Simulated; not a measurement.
Values for one crystal, relaxed and computed with DFT-PBEsol with PAW potentials; other levels are named.

- Volume per atom = 18.18 Å³
- Band gap = 3.46 eV (indirect)
- Elastic constants (relaxed ions, GPa) = C11 = 106, C12 = 47.1, C13 = 44.0, C14 = -2.8, C33 = 158, C44 = 18.9
- Debye temperature from the elastic constants = 444 K
- Zero-point energy = 56.0 meV/atom
- Hole effective mass, band 1 of 2 at the edge = 3.1 along x, 4.4 along z (mₑ)
- Static dielectric constant ε0 (ions relaxed, cell fixed) = 8.06 (xx = yy), 7.30 (zz)

Problem. Pick the material that matches.
A) BeF2, P3_121 (Be on 3a, F on 6c)
B) BeSnN2, R-3m (Sn on 3b, Be on 3a, N on 6c)
C) BeS, wurtzite
D) MgBeS2, P3m1 (Be on 1b, S on 1b, Mg on 1c, S on 1c)

Solution. D, MgBeS2, P3m1 (Be on 1b, S on 1b, Mg on 1c, S on 1c)

The start of the workflow was typed in or built on a structure type; neither database checked (COD, Materials Project) lists it. Whether it is the stable phase at ambient conditions was not checked. The PBEsol relaxation kept the symmetry of its start; whether a distortion lowers the energy is not shown. The volume moved by 19 % from the start of the relaxation.

Potentials: the earlier of the program's two PAW sets. The files were generated under PBE; for other functionals the program regenerates the frozen cores, and for LDA and PBEsol the local potential too.
